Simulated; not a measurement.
A: MoP (WC type, space group P-6m2), a = b = 3.2408 Å, c = 3.1954 Å, α = β = 90.00°, γ = 120.00°
B: CoPdO$_{2}$ (delafossite type, space group R-3m), a = 2.862 Å, b = 2.862 Å, c = 17.834 Å, α = 90.00°, β = 90.00°, γ = 120.00°
C: Li3N (Li3N type, space group P6/mmm), a = 3.634 Å, b = 3.634 Å, c = 3.865 Å, α = 90.00°, β = 90.00°, γ = 120.00°
D: SiO₂ (rutile), a = b = 4.236 Å, c = 2.690 Å, α = β = γ = 90.00°

Scan: energy over volume and axial ratio (atoms clamped). One method and one kind of scan serve all of them; meshes and ranges differ. All were relaxed with their symmetry unable to fall. CoPdO2 is run without spin polarisation and with no Hubbard U. CoPdO2 is the known metallic delafossite usually written PdCoO2. MoP is run without spin polarisation.

Put the candidates in order of modulus against c/a change at fixed volume, (3/4V)·∂²E/∂(ln c/a)² (fitted), lowest first, for PBE (plane waves to 420 eV, PAW, scalar-relativistic).

C (68 GPa), A (136 GPa), B (170 GPa), D (220 GPa)

(A scan under strain: stresses follow from slopes of the energy per volume, elastic moduli from its curvatures.)
